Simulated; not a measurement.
A cold calorimeter or bolometer resolves small energies when its absorber holds little heat, and in an insulator that falls as (T/Θ)³.

The reference row is Si. A cube of 1 mm edge at 0.3 K; all rows have a gap at this level.

Computed with a plane-wave PAW program. Debye temperature: r²SCAN, elastic tensor, Hill average; volume per atom, density: r²SCAN, relaxed cell.

Runs started from generated or typed cells of the structure named: Si; PbF2; 3C-SiC. Not checked to be the ambient phase: CsH (rock salt). Spin–orbit coupling is left out unless named.

Model: C per volume = 1944 J/(K·mol)(T/Θ)³/(0.6022 V) = 3228 (T/Θ)³/V; thermodynamic noise = √(k_B T² C_total); relative noise = noise/noise_ref.

| crystal | Debye temperature (K) | V (Å³/atom) | density (g/cm³) |
|---|---|---|---|
| KZnF3 (cubic perovskite) | 441 | 13.25 | 4.05 |
| Na2S (anti-fluorite) | 376 | 23.00 | 1.88 |
| NaF (rock salt) | 504 | 12.12 | 2.88 |
| BaF2 (fluorite) | 282 | 19.81 | 4.90 |
| CsH (rock salt) | 144 | 32.48 | 3.42 |
| KMgF3 (cubic perovskite) | 571 | 12.62 | 3.17 |
| Si (diamond type), reference | 659 | 20.17 | 2.31 |
| PbF2 (fluorite) | 230 | 17.30 | 7.84 |
| 3C-SiC | 1190 | 10.33 | 3.22 |
| LiH (rock salt) | 1190 | 8.03 | 0.82 |
| KF (rock salt) | 332 | 18.80 | 2.57 |
| MgH2 (rutile) | 779 | 10.04 | 1.45 |

A design asks for density above 2.7 g/cm³, Debye temperature above 350 K. Which candidates qualify, and which leads on relative noise?

The worked columns:

```tsv
crystal	C (J/K per cm³)	noise (eV)	noise (relative)
KZnF3 (cubic perovskite)	7.669e-8	60.93	2.3
Na2S (anti-fluorite)	7.129e-8	58.75	2.2
NaF (rock salt)	5.617e-8	52.15	1.93
BaF2 (fluorite)	1.962e-7	97.46	3.6
CsH (rock salt)	8.987e-7	208.6	7.7
KMgF3 (cubic perovskite)	3.710e-8	42.38	1.57
Si (diamond type), reference	1.510e-8	27.04	1.00
PbF2 (fluorite)	4.141e-7	141.6	5.2
3C-SiC	5.007e-9	15.57	0.58
LiH (rock salt)	6.441e-9	17.66	0.65
KF (rock salt)	1.267e-7	78.32	2.9
MgH2 (rutile)	1.836e-8	29.81	1.10
```

Na2S fails on density (1.88); BaF2 fails on Debye temperature (282); CsH (rock salt) fails on Debye temperature (144); Si fails on density (2.31); PbF2 fails on Debye temperature (230); LiH fails on density (0.82); KF fails on density (2.57) and Debye temperature (332); MgH2 fails on density (1.45). Left: 3C-SiC (0.58 ± 0.035), KMgF3 (1.57 ± 0.094), NaF (1.93 ± 0.12), KZnF3 (2.3 ± 0.14). 3C-SiC leads; the reference has 1.00. The ± follows from allowances picked for this note (Debye temperature 4 %, volume per atom 1 %), carried to first order and added in quadrature, each row's own inputs moving alone; rows tie if closer than their two ± added in quadrature.

Arithmetic for 3C-SiC:

1. C = 3228 × (0.3/1190)³/10.33 = 5.007e-9 J/K per cm³
2. noise: 0.3 × √(1.3806×10⁻²³ × 5.007e-9 × 0.00100)/1.602×10⁻¹⁹ = 15.57 eV
3. relative noise: 15.57/27.04 = 0.58

Θ comes from averaged elastic constants. Free carriers, two-level defects, nuclear spins and metal films add heat capacity that the Debye law lacks. Where several phases of a formula are at hand, those over 0.1 eV/atom above the lowest were not drawn (by r²SCAN where it compared them, else by the largest value; a layered or molecular lowest phase counts only with a dispersion term); other phases could lie lower still. Rows were sampled with a lean to familiar crystals, related or not, whatever their agreement with measurement; tables with many equal figures were not kept. Limits of the draw: gap over 1 eV but for Si, Ge and GaAs, no magnets; for moduli and speeds, an anisotropy index under 2.5, no layered crystals; no unfamiliar magnets, and cubic perovskites only if shown or known to be stable. As a rule kept out of such tables: 4f compounds, open-shell compounds run without a Hubbard term, cells found unstable in the tests at hand, cells close to a higher symmetry, and runs set to a pressure or over 12 % in volume from the crystal's fullest run.
